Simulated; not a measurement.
Problem. Each is relaxed and computed with PBEsol in a plane-wave PAW code. Which is the only metal?
A. ZnCu2GeS4, I-4 (Pearson symbol tI16)
B. BaCuTeF, P4/nmm (Ba on 2c, Cu on 2a, Te on 2c, F on 2b)
C. CuCl, Pnma (Cu on 4c, Cl on 4c)
D. Cu3Ge, P-6m2 (Cu on 1b, Cu on 2i, Ge on 1a)

Solution. D, Cu3Ge, P-6m2 (Cu on 1b, Cu on 2i, Ge on 1a). Cu3Ge: metal; ZnCu2GeS4: gap 0.60 eV (direct); CuCl: gap 0.64 eV (direct); BaCuTeF: gap 0.85 eV (direct). Typed or built starts, not in the databases checked: CuCl, Pnma (Cu on 4c, Cl on 4c). Not the usual ambient phase: CuCl, Pnma (Cu on 4c, Cl on 4c). Standing as an ambient phase not checked: Cu3Ge, P-6m2 (Cu on 1b, Cu on 2i, Ge on 1a); BaCuTeF, P4/nmm (Ba on 2c, Cu on 2a, Te on 2c, F on 2b). Began spin-polarised and lost the moments: CuCl, Pnma (Cu on 4c, Cl on 4c). All cells were relaxed under the symmetry of their starts (and spin orders); stability against distortions was not tested throughout. Rows with no word on spin ran without spin polarisation. Spin–orbit coupling is left out wherever it is not named.

Potentials: the later of the program's two PAW sets.
